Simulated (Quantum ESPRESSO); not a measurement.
Field gradients of MgZrF₆ from PBE PAW (JTH datasets; density from pw.x of a modified build of Quantum ESPRESSO, gradients reconstructed from it by a script), 22.5 Ha, k-mesh 5×5×5 through Γ:

```xyz
8
Lattice="0.0000 4.0080 3.9481 4.0080 0.0000 3.9481 4.0080 4.0080 0.0000" Properties=species:S:1:pos:R:3 pbc="T T T"
Mg     4.0080     4.0080     3.9481
Zr     0.0000     0.0000     0.0000
F      2.0125     4.0080     3.9481
F      6.0034     4.0080     3.9481
F      4.0080     2.0125     3.9481
F      4.0080     6.0034     3.9481
F      4.0080     4.0080     1.9969
F      4.0080     4.0080     5.8993
```
The cell was made here from a computed Materials Project entry: strained by -1 % along the cube axis and by +0.5 % across it, atoms relaxed (PBE without dispersion, pw.x of Quantum ESPRESSO, symmetry kept). The parent is MgZrF6 in Fm-3m; whether this form has been observed was not checked. Stability against distortions was not tested. The run has no spin polarisation.

Vzz is the sum of three terms, each taken along its main axis: the smooth valence density, the ions (nucleus and frozen core) with the augmentation charges of all other spheres, and the all-electron minus smooth density in the atom's own sphere. The split hangs on the datasets.  Cores are frozen. Against all-electron runs on small test molecules, this scheme's |Vzz| missed by −6 to +4 % (−29 % in KF) on F. Mg, Zr had no test against all-electron runs.

```tsv
site	smooth valence density	ions and other spheres	own sphere	Vzz (a.u.)
Mg (atom 1)	-0.040	0.038	?	?
Zr (atom 2)	-0.014	0.014	?	?
F1 (atoms 3, 4, 5, 6)	-0.530	0.649	?	?
F2 (atoms 7, 8)	-0.548	0.665	?	?
```

### Question
Fill in the missing entries.

### Answer

- Mg (atom 1), own sphere: -0.056
- Mg (atom 1), Vzz (a.u.): -0.057
- Zr (atom 2), own sphere: -0.130
- Zr (atom 2), Vzz (a.u.): -0.130
- F1 (atoms 3, 4, 5, 6), own sphere: 0.452
- F1 (atoms 3, 4, 5, 6), Vzz (a.u.): 0.570
- F2 (atoms 7, 8), own sphere: 0.420
- F2 (atoms 7, 8), Vzz (a.u.): 0.537
